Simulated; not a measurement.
A run. Input:

Input:
```yaml
crystal:
  lattice:
    - [6.2010261375, 0.0, 0.0]
    - [0.0, 6.1026938572, 0.0]
    - [-2.5451578973, 0.0, 5.6820631676]
  atoms:
    - { symbol: Fe, position: [0.2854052314, 0.9906202089, 0.292240734] }
    - { symbol: Fe, position: [0.7145947686, 0.0093797911, 0.707759266] }
    - { symbol: Fe, position: [0.7145947686, 0.4906202089, 0.207759266] }
    - { symbol: Fe, position: [0.2854052314, 0.5093797911, 0.792240734] }
    - { symbol: Te, position: [0.1536193107, 0.3715377323, 0.3657805363] }
    - { symbol: Te, position: [0.8463806893, 0.6284622677, 0.6342194637] }
    - { symbol: Te, position: [0.8463806893, 0.8715377323, 0.1342194637] }
    - { symbol: Te, position: [0.1536193107, 0.1284622677, 0.8657805363] }
    - { symbol: As, position: [0.3569743162, 0.647803208, 0.162450672] }
    - { symbol: As, position: [0.6430256838, 0.352196792, 0.837549328] }
    - { symbol: As, position: [0.6430256838, 0.147803208, 0.337549328] }
    - { symbol: As, position: [0.3569743162, 0.852196792, 0.662450672] }
kpoints:
  mp_grid: { grid: [5, 5, 5] }
hamiltonian:
  xc: r2scan
  pseudopotentials: { kind: paw }
scf:
  occupations: { method: gaussian, width: 0.01 }
relax:
  f_tol: 0.01
  max_steps: 60
  cell: { stress_tol: 0.015 }
output: { eigenvalues: true }
```

Output (shortened):

```
Pseudopotential: Fe, paw, valence charge 16
Pseudopotential: Te, paw, valence charge 16
Pseudopotential: As, paw, valence charge 15
Functional definition: r2SCAN
Crystal: 12 atoms, lattice volume = 215.026 Å³
Basis set: ecut = 500 eV, 5461 PW (Γ), exchange–correlation on 192×180×192 points (64 copies of the dense FFT grid, shifted against one another)
Bands: 113, of which v1, the nominal top of the filled ones, is band 94 counted from 1 (93 counted from 0)
Symmetry: 4 space group operations
Space group: P21/c (ITA 14), of the structure as read, at distance tolerance 6.0e-5 Å
k-points: 39 of 125
SCF 1 converged in 10 iterations: F = -65382.574675 eV  dr2 = 2.05e-8
relax step   1: F+E_penalty+E_count = -65382.57467514 eV  Δ(F+E_penalty+E_count) = +0.000e0 eV  max|allowed force component| = 3.641e-3 eV/Å  Δτ_max = 0.0000 Å  P = +0.010 GPa  Ω = 215.026 Å³  (10 SCF iters, dr2 threshold 1.00e-7 eV, accepted)
Crystal: 12 atoms, lattice volume = 215.068 Å³
Basis set: ecut = 500 eV, 5465 PW (Γ), exchange–correlation on 192×180×192 points (64 copies of the dense FFT grid, shifted against one another)
SCF 2 converged in 7 iterations: F = -65382.574598 eV  dr2 = 1.23e-9
relax step   2: F+E_penalty+E_count = -65382.57459783 eV  Δ(F+E_penalty+E_count) = +7.731e-5 eV  max|allowed force component| = 9.889e-3 eV/Å  Δτ_max = 0.0014 Å  P = -0.008 GPa  Ω = 215.068 Å³  energy of the carried Pulay correction = -1.747e-5 eV  (7 SCF …
Crystal: 12 atoms, lattice volume = 215.047 Å³
SCF 3 converged in 10 iterations: F = -65382.574676 eV  dr2 = 1.17e-12
relax step   3: F+E_penalty+E_count = -65382.57467584 eV  Δ(F+E_penalty+E_count) = -6.928e-7 eV  max|allowed force component| = 1.074e-3 eV/Å  Δτ_max = 0.0004 Å  P = -0.001 GPa  Ω = 215.047 Å³  energy of the carried Pulay correction = -8.496e-6 eV  (10 SCF iters, accepted)
Crystal: 12 atoms, lattice volume = 215.047 Å³
SCF 4 converged in 5 iterations: F = -65382.574686 eV  dr2 = 2.01e-12
relax step   4: F+E_penalty+E_count = -65382.57468573 eV  Δ(F+E_penalty+E_count) = -9.894e-6 eV  max|allowed force component| = 1.074e-3 eV/Å  Δτ_max = 0.0000 Å  P = -0.001 GPa  Ω = 215.047 Å³  stress off target by 2.81e-3 GPa  SCF on the basis re-selected at …
SCF converged after 5 iterations
Stability not checked: this state was not tested for a lower state beside it, because too few of the mixer's solves of this state at the end of the SCF gave a …
Free energy (F): -65382.574686 eV
Harris-Foulkes:  -65382.574686 eV  (|F-HF|=6.55e-11)
Internal energy: -65382.574686 eV  (E = F + TS)
E sigma→0 (E₀):  -65382.574686 eV
Fermi energy:    14.413992 eV
--- Per-component energies (eV) ---
  E_band       = -2673.432416
  E_kinetic    = 2568.816540
  E_local      = -20311.822308  (includes V_loc(G=0)·N_el)
  E_nonlocal   = -3047.101500
  E_hartree    = 10730.241082
  E_xc         = -1220.941206
  E_vxc        = -1472.166989  (∫ρ·V_xc dr)
  E_paw        = -31647.963057  (= ΣΔE_a)
  E_vpaw       = -1965.398678  (= ΣTr[D̂ρ^β])
  E_aug_tail   = 0.000876  (compensation charges beyond the density's cutoff)
  E_vtau       = 93.757415  (kinetic-family band-sum trace: ∫τ·v_τ [+ j·A + Jᵃ·Aᵃ] dr)
  E_ewald      = -22447.957005
  E_core_change = -5.848109  (= ΣΔE_core)
  E_smearing   =  0.000000  (= −TS)
  E_closure    =  0.000000  (closes the sum)
  Σ components = -65382.574686   (vs F -65382.574686, Δ=0.00e0)
--- Forces (eV/Å), atoms counted from 1 ---
  atom   1  Fe    -0.00107419     0.00085290    -0.00062053
  atom   2  Fe     0.00107419    -0.00085290     0.00062053
  atom   3  Fe     0.00107419     0.00085290     0.00062053
  atom   4  Fe    -0.00107419    -0.00085290    -0.00062053
  atom   5  Te     0.00022407    -0.00032385     0.00052201
  atom   6  Te    -0.00022407     0.00032385    -0.00052201
  atom   7  Te    -0.00022407    -0.00032385    -0.00052201
  atom   8  Te     0.00022407     0.00032385     0.00052201
  atom   9  As    -0.00001359    -0.00052598    -0.00042279
  atom  10  As     0.00001359     0.00052598     0.00042279
  atom  11  As     0.00001359    -0.00052598     0.00042279
  atom  12  As    -0.00001359     0.00052598    -0.00042279
  max |Σ_I F_I| component: 4.34e-19 eV/Å
--- Stress (GPa, compression-positive) ---
       -0.001111       0.000000       0.000264
        0.000000       0.000243       0.000000
        0.000261       0.000000      -0.002773
  P = ⅓ Tr σ = -0.0012 GPa (-0.012 kbar)
--- Band table (eV; the first three rows and the last of 39) ---
  k-point 0: bands = ["-75.4654", "-75.4653", "-75.4626", "-75.4626", "-40.3121", "-40.3119", "-40.2772", "-40.2770", "-40.2552", "-40.2552", "-40.2512", "-40.2512", "-40.0998", "-40.0998", "-40.0969", "-40.0968", "-23.9213", "-23.9185", "-23.9136", …
  k-point 1: bands = ["-75.4653", "-75.4653", "-75.4626", "-75.4626", "-40.3118", "-40.3117", "-40.2774", "-40.2773", "-40.2552", "-40.2552", "-40.2512", "-40.2512", "-40.0998", "-40.0998", "-40.0969", "-40.0968", "-23.9210", "-23.9184", "-23.9155", …
  k-point 2: bands = ["-75.4653", "-75.4653", "-75.4626", "-75.4626", "-40.3114", "-40.3113", "-40.2777", "-40.2777", "-40.2552", "-40.2552", "-40.2512", "-40.2512", "-40.0998", "-40.0998", "-40.0969", "-40.0969", "-23.9200", "-23.9182", "-23.9178", …
  k-point 38: bands = ["-75.4653", "-75.4653", "-75.4626", "-75.4626", "-40.3118", "-40.3117", "-40.2774", "-40.2773", "-40.2552", "-40.2552", "-40.2512", "-40.2512", "-40.0998", "-40.0998", "-40.0969", "-40.0969", "-23.9201", "-23.9193", "-23.9152", …
--- Relaxed structure (3 steps of the walk, 2 accepted, 1 SCFs on fresh bases) ---
  F+E_penalty+E_count = -65382.57468573 eV   max|allowed force component| = 1.074e-3 eV/Å   (the final SCF, on the basis selected at the relaxed cell)
  cell:  # Å, volume = 215.0472 Å³
    - [6.201615073782886, 0.0, -0.00023633517628594123]
    - [0.0, 6.102273563509844, 0.0]
    - [-2.5456161774569876, 1.1253763667271947e-19, 5.682569992058584]
  atoms:
    - { symbol: Fe, position: [0.2853921665999216, 0.9906387140867086, 0.292234634052259] }
    - { symbol: Fe, position: [0.7146078334000785, 0.00936128591329132, 0.7077653659477412] }
    - { symbol: Fe, position: [0.7146078334000785, 0.4906387140867086, 0.20776536594774103] }
    - { symbol: Fe, position: [0.28539216659992167, 0.5093612859132912, 0.7922346340522592] }
    - { symbol: Te, position: [0.153586466269415, 0.3715563805039267, 0.36581552217125707] }
    - { symbol: Te, position: [0.8464135337305851, 0.6284436194960733, 0.6341844778287431] }
    - { symbol: Te, position: [0.846413533730585, 0.8715563805039265, 0.1341844778287431] }
    - { symbol: Te, position: [0.15358646626941505, 0.12844361949607327, 0.8658155221712571] }
    - { symbol: As, position: [0.35696325459864425, 0.6477793636624288, 0.1624179625425083] }
    - { symbol: As, position: [0.6430367454013559, 0.35222063633757117, 0.8375820374574919] }
    - { symbol: As, position: [0.6430367454013558, 0.14777936366242878, 0.33758203745749177] }
    - { symbol: As, position: [0.3569632545986443, 0.852220636337571, 0.6624179625425084] }
```

Cost: about 8 core-minutes (a rough figure) on shared cores.

Space group P2_1/c. The first step of the workflow began from a Materials Project structure, measured or hypothetical; the Crystallography Open Database copy checked does not list it. Whether it is the stable phase at ambient conditions was not checked. The r²SCAN relaxation kept the symmetry of its start; whether a distortion lowers the energy is not shown. No spin polarisation was allowed. Scalar-relativistic: spin–orbit coupling is off unless named, which matters more the heavier the elements.

Potentials: the later of the program's two PAW sets.

The program is a plane-wave DFT code.
